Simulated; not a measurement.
Zn₄Te₃S:
```cif
data_STe3Zn4
_chemical_formula_sum 'Zn4 S1 Te3'
_space_group_name_H-M_alt 'P-4m2'
_space_group_IT_number 115
_space_group_name_Hall 'P -4 -2'
_cell_length_a 4.25234
_cell_length_b 4.25234
_cell_length_c 11.93145
_cell_angle_alpha 90.000
_cell_angle_beta 90.000
_cell_angle_gamma 90.000
loop_
_atom_site_label
_atom_site_type_symbol
_atom_site_symmetry_multiplicity
_atom_site_Wyckoff_symbol
_atom_site_fract_x
_atom_site_fract_y
_atom_site_fract_z
_atom_site_occupancy
Zn1 Zn 2 g 0.00000 0.50000 0.10221 1
S1 S 1 a 0.00000 0.00000 0.00000 1
Te1 Te 2 f 0.50000 0.50000 0.23464 1
Zn2 Zn 2 g 0.50000 0.00000 0.36699 1
Te2 Te 1 d 0.00000 0.00000 0.50000 1
```

Relaxed at zero pressure with plane-wave PAW PBE.

**Question.** The volume is raised by 6 % and shape and atoms relax at that volume. What pressure results, and how do the axes share the change?

**Answer.** -2.4 GPa; a 1.9 %, b 1.9 %, c 2.1 %; the energy rises by 13 meV/atom.

**Question.** The gap sampled on the k-mesh is 0.98 eV before. And after?

**Answer.** 0.78 eV.

**Question.** Give the new structure.

**Answer.** 
Space group P-4m2 (No. 115); a = 4.333 Å, b = 4.333 Å, c = 12.180 Å, α = 90.00°, β = 90.00°, γ = 90.00°

```
atom  site  symmetry       x       y       z
----  ----  --------  ------  ------  ------
Zn      2g      2mm.  0.0000  0.5000  0.1031
S       1a      -4m2  0.0000  0.0000  0.0000
Te      2f      2mm.  0.5000  0.5000  0.2349
Zn      2g      2mm.  0.5000  0.0000  0.3670
Te      1d      -4m2  0.0000  0.0000  0.5000
```

The phase is kept; no other phase was compared at this pressure.

The start of the workflow was typed in or built on a structure type; neither database checked (COD, Materials Project) lists it. Whether it is the stable phase at ambient conditions was not checked. Symmetry was held in the PBE relaxation; its stability against distortions is not shown here. Scalar-relativistic: spin–orbit coupling is off unless named, which matters more the heavier the elements.

Potentials: the earlier of the program's two PAW sets.
